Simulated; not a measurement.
OsN2, first-principles data

OsN₂:
```cif
data_N4Os2
_chemical_formula_sum 'Os2 N4'
_space_group_name_H-M_alt 'P 1'
_space_group_IT_number 1
_cell_length_a 4.10810
_cell_length_b 4.89969
_cell_length_c 2.66227
_cell_angle_alpha 90.000
_cell_angle_beta 90.000
_cell_angle_gamma 90.000
loop_
_space_group_symop_operation_xyz
  'x, y, z'
loop_
_atom_site_label
_atom_site_type_symbol
_atom_site_fract_x
_atom_site_fract_y
_atom_site_fract_z
_atom_site_occupancy
Os1 Os 0.50000 0.50000 0.50000 1
Os2 Os 0.00000 0.00000 0.00000 1
N1 N 0.37270 0.90347 0.50000 1
N2 N 0.62730 0.09653 0.50000 1
N3 N 0.87270 0.59653 0.00000 1
N4 N 0.12730 0.40347 0.00000 1
```

Space group Pnnm (No. 58); conventional cell a = 4.108 Å, b = 4.900 Å, c = 2.662 Å, α = β = γ = 90.00°.

Method: DFT-PBEsol with PAW potentials. The cell and atoms are relaxed at this level. Other levels are named where they apply.

**Cell and energy**

* **Volume per atom**: 8.93 Å³
* **Density**: 13.53 g/cm³
* **Formation energy from the elements (no fitted shifts)**: 0.34 eV/atom

**Electronic structure**

- Electronic character = metallic (no gap)
- Density of states at the Fermi level = 0.23 states/eV per atom (mean over ±0.08 eV)
- Gap with spin–orbit coupling = none (metallic)

**Mechanics**

Bulk modulus (Birch–Murnaghan fit): 388 GPa
Pressure derivative B′: 4.7

**Phonons**

- Highest zone-centre frequency = 851 cm⁻¹
- Zone-centre stability = no imaginary mode at Γ

The first step of the workflow began from a Materials Project structure, measured or hypothetical; the Crystallography Open Database copy checked does not list it. Whether it is the stable phase at ambient conditions was not checked. Symmetry was held in the PBEsol relaxation. The run is not spin-polarised. Its formation energy is positive at this level, so the cell may be metastable or incomplete. As this level gives no gap, phonon frequencies hold no LO–TO term and depend on the k-mesh and smearing (Fermi–Dirac, 0.1 eV here). The references are the lowest solids computed at this level, not always the standard phases (solids in place of the gases). Scalar-relativistic: spin–orbit coupling is off unless named, which matters more the heavier the elements.

Potentials: the later of the program's two PAW sets.
